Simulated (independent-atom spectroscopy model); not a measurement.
Data sheet for Ba₂MgH₆ from an independent-atom model

Density 3.943 g/cm³ (from a DFT-relaxed cell); formula mass 305 g/mol; mass fractions Ba 90.0 %, Mg 8.0 %, H 2.0 %.

**Photoelectron survey.** Simulated survey. Each area is atoms × Dirac-Hartree-Slater cross section × dipole angular factor (unpolarised light) × TPP-2M mean free path, with flat transmission and tabulated elemental binding energies, so there are no chemical shifts. The TPP-2M gap parameter is set to 0, which shortens the paths if the solid is an insulator. Listed are full shells bound by more than 14 eV, with kinetic energy above 150 eV and area above 1 % of the strongest (a doublet is listed only if both partners pass the cuts on binding and kinetic energy, and then whole if its stronger partner passes 1 %); Auger lines and the 2s levels of N, O and F are left out, and shallow levels are bands in real solids.

Conditions: photon energy 1253.6 eV, 45° between source and analyser.

```
binding energy (eV)  assignment  relative intensity
               14.8    Ba 5p3/2                 2.5
               17.0    Ba 5p1/2                 1.3
               30.3       Ba 5s                 1.3
               49.3       Mg 2p                 1.5
               88.6       Mg 2s                 1.8
               89.9    Ba 4d5/2                24.6
               92.6    Ba 4d3/2                16.9
              178.6    Ba 4p3/2                15.4
              192.0    Ba 4p1/2                 7.3
              253.5       Ba 4s                 5.7
              780.5    Ba 3d5/2               100.0
              795.7    Ba 3d3/2                67.5
```

**Electron mean free paths.** Computed with TPP-2M (inelastic) and free-atom Dirac partial waves (elastic, transport); the effective attenuation length for overlayers is L = λ(1 − 0.738 ω) with albedo ω = λ/(λ + λ_tr). The TPP-2M gap parameter is set to 0, which shortens the paths if the solid is an insulator. Both formulas are extrapolated above 2 keV.

TPP-2M valence count per formula unit: 12; free-electron plasmon energy 11.3 eV.

```
energy (eV)  inelastic λ (nm)  elastic (nm)  transport (nm)  albedo  attenuation length (nm)
        100             0.608         0.408            1.83   0.250                    0.496
        200             0.881         0.596            2.44   0.265                    0.708
        500              1.63         0.942            4.58   0.263                     1.32
        700              2.09          1.13            6.33   0.248                     1.71
       1920              4.60          2.00            20.6   0.183                     3.98
       5000              10.1          3.60            76.2   0.117                     9.23
       7320              13.9          4.62             134   0.094                     13.0
      10000              18.2          5.66             213   0.079                     17.1
```

**X-ray optical constants.** With n = 1 − δ + iβ, δ and β are computed by summing Henke factors over the formula unit; they are rough near edges. The attenuation length counts photoabsorption alone, and no critical angle is given where β exceeds 0.3 δ.

| hν (eV) | δ | β | attenuation length (μm) | critical angle (°) |
| --- | --- | --- | --- | --- |
| 64.4 | 2.562e-02 | 9.474e-03 | 0.162 | – |
| 156 | 1.857e-02 | 3.820e-03 | 0.166 | 11.0 |
| 392.4 | 2.165e-03 | 6.672e-04 | 0.377 | – |
| 445 | 1.707e-03 | 5.093e-04 | 0.435 | 3.35 |
| 676.8 | 6.451e-04 | 1.748e-04 | 0.834 | 2.06 |
| 1486.7 | 2.598e-04 | 1.182e-04 | 0.561 | – |
| 1740 | 2.022e-04 | 7.159e-05 | 0.792 | – |
| 2984.3 | 7.258e-05 | 1.170e-05 | 2.83 | 0.690 |
| 4930 | 2.455e-05 | 1.927e-06 | 10.4 | 0.401 |
| 17479.3 | 2.278e-06 | 8.479e-08 | 66.6 | 0.122 |

The total electron density is 1.01 per Å³.
